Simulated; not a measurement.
MgIn2O4 in space group Imma (No. 74; Pearson symbol oI28) at seven volumes, DFT-PBEsol with PAW potentials, shape and atoms relaxed at each. One row is withheld.

| V (Å³/atom) | P (GPa) | gap on the k-mesh (eV) |
|---|---|---|
| 11.415 | 17.11 | 1.81 |
| 11.792 | 10.47 | 1.67 |
| 12.168 | ? | ? |
| 12.545 | 0.00 | 1.39 |
| 12.921 | -4.11 | 1.26 |
| 13.297 | -7.59 | 1.13 |
| 13.674 | -10.55 | 1.01 |

### Question
Fit the shown pressures and predict the withheld one.

### Answer
Third-order Birch–Murnaghan: P = (3/2)B₀(x^(7/2) − x^(5/2))[1 + (3/4)(B′ − 4)(x − 1)] with x = (V₀/V)^(2/3). Least squares on the six rows gives V₀ = 12.545 Å³/atom, B₀ = 147.7 GPa, B′ = 4.35. At V = 12.168, x = 1.0206 and P = 4.82 GPa. The run itself gave 4.81 GPa.

### Question
Do the same for the gap.

### Answer
A parabola in y = ln(V/V₀) gives E_g = 1.39 + (-4.4)y + (0)y² eV; at y = -0.0305 that is 1.53 eV. The run gave 1.53 eV.

The workflow started from a Materials Project entry (that database holds measured and hypothetical structures alike); the Crystallography Open Database copy checked does not list it. With Mg and In taken as one species the cell has the higher symmetry Fd-3m, so it may be an ordered model of a mixed-site phase. Whether it is the stable phase at ambient conditions was not checked. The PBEsol relaxation kept the symmetry of its start; its stability against distortions is not shown here. Spin–orbit coupling is left out wherever it is not named.

Potentials: the later of the program's two PAW sets.
